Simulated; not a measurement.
Given:

OsO2:
```xyz
6
Lattice="4.5082 0.0000 0.0000 0.0000 4.5082 0.0000 0.0000 0.0000 3.2063" Properties=species:S:1:pos:R:3 pbc="T T T"
Os     0.0000     0.0000     0.0000
Os     2.2541     2.2541     1.6032
O      1.3893     1.3893     0.0000
O      3.1189     3.1189     0.0000
O      0.8648     3.6434     1.6032
O      3.6434     0.8648     1.6032
```

This is the PBE-relaxed structure.

Question: All from PBE (plane waves, PAW), unless another level is named. Estimate the electronic character.

Answer: metallic (no gap).

Question: Predict the density of states at the Fermi level.

Answer: 0.47 states/eV per atom (mean over ±0.08 eV).

Question: Next, the formation energy from the elements (no fitted shifts)?

Answer: -85 kJ/mol of atoms.

Space group P4_2/mnm (rutile). The first step of the workflow began from a Materials Project structure, measured or hypothetical; the Crystallography Open Database files this formula in space group No. 136, but the cells were not matched. Whether it is the stable phase at ambient conditions was not checked. The cell was relaxed with PBE under the symmetry of its start; its stability against distortions is not shown here. No spin polarisation was allowed. The references are the lowest solids computed at this level, not always the standard phases (solids in place of the gases). Spin–orbit coupling is left out wherever it is not named.

Potentials: the later of the program's two PAW sets.
